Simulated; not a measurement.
ZrSiO4 (zircon type, space group I4_1/amd)

```
ZrSiO4
1.0
   -3.33879     3.33879     3.01197
    3.33879    -3.33879     3.01197
    3.33879     3.33879    -3.01197
O Si Zr
8 2 2
Direct
  0.13587   0.31965   0.81621
  0.61413   0.93035   0.68379
  0.24656   0.93035   0.31621
  0.50344   0.31965   0.18379
  0.68035   0.86413   0.18379
  0.06965   0.75344   0.68379
  0.06965   0.38587   0.31621
  0.68035   0.49656   0.81621
  0.50000   0.50000   0.00000
  0.25000   0.75000   0.50000
  0.75000   0.25000   0.50000
  0.00000   0.00000   0.00000
```

The volume is varied about the relaxed value V₀ at fixed cell shape. The atoms relax within the cell's symmetry.

Level of theory: PBE (plane waves to 420 eV, PAW, scalar-relativistic). k mesh 6×6×6 (Γ-centred), Fermi-Dirac smearing 0.05 eV. E stands for the smeared free energy. The PAW data are the program's earlier set. ZrSiO4 is run without spin polarisation. ZrSiO4 was relaxed with its symmetry unable to fall. ΔE is measured from the relaxed starting cell.

Q: Predict the ΔE (eV/atom) at V/V₀ = 0.940, 0.976, 0.988, 1.036, 1.048.

A: 
| V/V₀ | ΔE (eV/atom) |
|---|---|
| 0.940 | 0.0293 |
| 0.976 | 0.0044 |
| 0.988 | 0.0011 |
| 1.036 | 0.0088 |
| 1.048 | 0.0153 |

(Under strain, the slope of the energy per volume gives the stress and its curvature an elastic modulus.)
